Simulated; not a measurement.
Phonons of a relaxed structure of K by density-functional perturbation theory (low response-accuracy setting, no LO–TO term) at Γ and zone-boundary points with q components 0 or ½ of the primitive reciprocal vectors. Calculation: PBEsol (plane waves to 420 eV, PAW, scalar-relativistic). Γ-centred k-mesh 14×14×14, Fermi–Dirac smearing 0.05 eV. The values are rounded to 5 cm⁻¹; in metals and narrow-gap cells they move by 10 % and more with mesh and smearing.

```
K
1.0
   -2.60923     2.60923     2.60568
    2.60923    -2.60923     2.60568
    2.60923     2.60923    -2.60568
K
1
Direct
  0.50000   0.50000   0.00000
```

Space group Im-3m (No. 229), bcc (W type).

```
q          wavenumbers (cm⁻¹; i marks imaginary)
---------  -------------------------------------
Γ                                         0 (×3)
(½, 0, 0)                             15, 50, 80
(½, ½, 0)                             15, 50, 80
(½, ½, ½)                                75 (×3)
```

Problem. What do these wavenumbers say about the structure?

Solution. No instability shows at these points (nothing beyond 15i cm⁻¹, the threshold used here). Other wavevectors were not sampled, so this does not prove stability.

No spin polarisation in the result.
